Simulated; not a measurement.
Infrared lines of transverse zone-centre modes from PBE (plane waves, PAW):

```json
[
 {"ω (cm⁻¹)": "114", "relative intensity": "42"},
 {"ω (cm⁻¹)": "173", "relative intensity": "100"},
 {"ω (cm⁻¹)": "376", "relative intensity": "80"}
]
```

Task: Pick the material that matches.
A. KMgF3, cubic perovskite
B. SrVO3, cubic perovskite
C. ZnCu, CsCl type
D. KZnF3, cubic perovskite

Result: D, KZnF3, cubic perovskite

Space group Pm-3m (cubic perovskite). The cell was relaxed with PBE under the symmetry of its start; phonons on a q-mesh show no instability.

Potentials: the later of the program's two PAW sets.
